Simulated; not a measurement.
An input (plane waves, PAW) for EuS2, relaxed from a fluorite start to space group I4/mmm (read at 0.02 Å) that has something wrong with it:

```yaml
crystal:
  lattice:
    - [0.0, 3.0021405882, 3.0021405882]
    - [8.3399746288, 3.0021405882, 3.0021405882]
    - [8.3399746288, 6.0042811764, 0.0]
  atoms:
    - { symbol: Eu, position: [0.0, 0.0, 0.0], spin: 6.0 }
    - { symbol: S, position: [0.2499582418, 0.2500417582, 0.0] }
    - { symbol: S, position: [0.7500417582, 0.7499582418, 0.0] }
    - { symbol: Eu, position: [0.0, 0.0, 0.5], spin: -6.0 }
    - { symbol: S, position: [0.2500417582, 0.2499582418, 0.5] }
    - { symbol: S, position: [0.7499582418, 0.7500417582, 0.5] }
basis:
  ecutwfc: 420
  ecutrho_ratio: 4
kpoints:
  mp_grid: { grid: [8, 8, 4] }
hamiltonian:
  xc: pbe
  hubbard: { sites: [{ species: S, l: g, u_eff: 30.0 }] }
scf:
  occupations: { method: gaussian, width: 0.05 }
  max_iter: 60
output:
  forces: true
  stress: true
magnetization:
  spin_polarized: true
```

Launched as:
```sh
dft run input.yaml --threads 2 --pin off --max-ram 2662MiB --backend cpu --events-out ev --progress --plain --runs-dir out
```

Task: What is wrong with it?

Result: A U on a shell that isn't there. Against the sound input: hamiltonian.hubbard: {"sites": [{"species": "Eu", "l": "f", "u_eff": 6.0}]} → {"sites": [{"species": "S", "l": "g", "u_eff": 30.0}]} (the cap on iterations is only a precaution).

What the program printed:

```
Error: YAML parse error: error: line 20 column 12: hamiltonian.hubbard: unknown variant `g`, expected one of `s`, `p`, `d`, `f`
  --> <input>:20:12
   |
```

The input was refused before any iteration. Run time: 0.02 s on 2 threads of Arm Neoverse V2 (shared host), peak memory 0.021 GiB. The run before the change (PBE+U (U_eff = 6 eV on Eu 4f), 420 eV, 8×8×4 mesh) gave:

| run | P (GPa) | gap on the mesh (eV) | cell moment (μB) | largest force component (eV/Å) |
| --- | --- | --- | --- | --- |
| sound | 0.0 | metal | 0.00 | 0.002 |

The two runs also differ in their start: the sound one had the moments 7.50, 0.00, 0.00, -7.50, 0.00, 0.00 μB typed, and went on from the state of an earlier run.

The start was a prototype's sites filled with these elements, not a measured cell.

Of that run: The run wasn't fully tested for a lower electronic state.
